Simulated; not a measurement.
The cell whose phonons are given is a generated cell of Sb: the first start was made by placing the elements on the sites of a structure type, and the end was not matched to a known phase here, so it may be hypothetical. Known forms of Sb include space group No. 166.

Phonons of a relaxed structure of Sb by density-functional perturbation theory (low response-accuracy setting, no LO–TO term) at Γ and zone-boundary points with q components 0 or ½ of the primitive reciprocal vectors. Computed with r2SCAN (plane waves to 500 eV, PAW, scalar-relativistic). Γ-centred k-mesh 16×16×16, Fermi–Dirac smearing 0.05 eV. The values are rounded to 5 cm⁻¹; in metals and narrow-gap cells they move by 10 % and more with mesh and smearing.

```xyz
1
Lattice="3.0844 0.0000 0.0000 0.0000 3.0844 0.0000 0.0000 0.0000 3.0844" Properties=species:S:1:pos:R:3 pbc="T T T"
Sb     0.0000     0.0000     0.0000
```

Space group Pm-3m (No. 221), simple cubic type.

| q | wavenumbers (cm⁻¹; i marks imaginary) |
|---|---|
| Γ | 0 (×3) |
| X (½, 0, 0) | 40 (×2), 100 |
| M (½, ½, 0) | 60, 80 (×2) |
| R (½, ½, ½) | 130i (×3) |

It is dynamically unstable: imaginary modes at R (½, ½, ½) (130i cm⁻¹).

Following the mode at R (½, ½, ½) (one member of a degenerate set): The pattern moves Sb by 1.00 (largest amplitude of each element, relative to the largest of all) and lowers the symmetry to I4/mmm (No. 139) in a cell of 2 atoms. On relaxation it does not go back: it reaches I4/mmm (No. 139), 0.04 eV/atom below the parent; volume +4.3 %.

This distorted cell is not the known rhombohedral form of Sb (No. 166), and it may be a saddle point, as only one direction of the degenerate mode was followed and no phonons of the end are given. It has the tetragonal space group I4/mmm (No. 139), Pearson symbol tI4. Conventional cell: a = 4.3895 Å, b = 4.3895 Å, c = 6.3515 Å, α = 90.00°, β = 90.00°, γ = 90.00°. Sb on 4e is coordinated by 1 Sb at 2.850 Å and 4 Sb at 3.121 Å and 1 Sb at 3.502 Å (octahedral). (Neighbours: up to the widest gap in distance over summed covalent radii, below 1.35, at either atom.)
(The calculation used a cell of 2 atoms; values per cell refer to that cell.)

No spin polarisation in the result.
